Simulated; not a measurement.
Fields on a plane of LiGaIr (space group P6_3/mmc)

```xyz
6
Lattice="4.0284 0.0000 0.0000 -2.0142 3.4887 0.0000 0.0000 0.0000 5.4001" Properties=species:S:1:pos:R:3 pbc="T T T"
Li     0.0000     2.3258     4.0501
Li     2.0142     1.1629     1.3500
Ga     0.0000     2.3258     1.3500
Ga     2.0142     1.1629     4.0501
Ir     0.0000     0.0000     0.0000
Ir     0.0000     0.0000     2.7001
```

The slice is a (1 -1 0 0) plane (indices of the conventional cell) through the point (0.333, 0.667, 0.750) (fractional), spanned by u = [110] and v = [001] in vectors of this cell: u (4.03 Å) and v (5.40 Å, at 90° to u). It covers one period; positions are fractions (u, v).

Atoms on it: Li at (0.00, 0.00); Ga at (0.00, 0.50).

Computed with PBEsol (plane waves to 420 eV, PAW, scalar-relativistic). k mesh 13×13×9. Near the nuclei the fields are pseudised (PAW); where an atom keeps semicore shells as valence, they peak there. LiGaIr is run without spin polarisation. LiGaIr was relaxed with its symmetry unable to fall. Spin-orbit coupling is left out, though Ir is heavy. This structure of LiGaIr comes from the Materials Project and wasn't matched to a measured cell, so whether it has been observed is unchecked.

```tsv
v \ u	0.00	0.17	0.33	0.50	0.67	0.83
0.88	x	x	8.1	5.8	8.1	x
0.75	7.5	9.1	7.7	3.9	7.7	9.1
0.62	x	x	8.1	7.2	8.1	x
0.50	x	x	7.6	8.9	7.6	x
0.38	x	x	8.1	7.2	8.1	x
0.25	7.5	9.1	7.7	3.9	7.7	9.1
0.12	x	x	8.1	5.8	8.1	x
0.00	x	x	7.6	5.9	7.6	x
```

Values: electrostatic potential energy of an electron, from the cell's mean, in eV. Points within 1 Å of a nucleus are blanked (x), as the pseudised field means little there. Values under 1 eV are set to 1. The zero, the cell's mean, hangs on the PAW cores.

```
|xxxx770022779999999999999977220077xx|
|xx8800003377999999999999997733000088|
|000000115577889999889999887755110000|
|000011446677888877777788887766441100|
|334455666677777777777777777766665544|
|666677777777777777777777777777777766|
|556677778877777777777777777788777766|
|555555668888887777777777888888665555|
|444455667799888888888888889977665544|
|xx1133556688998888888888998866553311|
|xxxx114466889999887788999988664411xx|
|xxxxxx44667799998877889999776644xxxx|
|xxxx114466889999887788999988664411xx|
|xx1133556688998888888888998866553311|
|444455667799888888888888889977665544|
|555555668888887777777777888888665555|
|556677778877777777777777777788777766|
|666677777777777777777777777777777766|
|334455666677777777777777777766665544|
|000011446677888877777788887766441100|
|000000115577889999889999887755110000|
|xx8800003377999999999999997733000088|
|xxxx770022779999999999999977220077xx|
|xxxxxx00117799999999999999771100xxxx|
```
Scale: ten equal steps from 0.03 (start of '0') to 0.42 (end of '9'), in the order '0123456789'. Values: electron localisation function (ELF). The map has 18 points along u (two characters each, u = 0 at the left) and 24 along v (v = 0 in the bottom row). Points within 0.5 Å of a nucleus are blanked (x), as the pseudised field means little there.
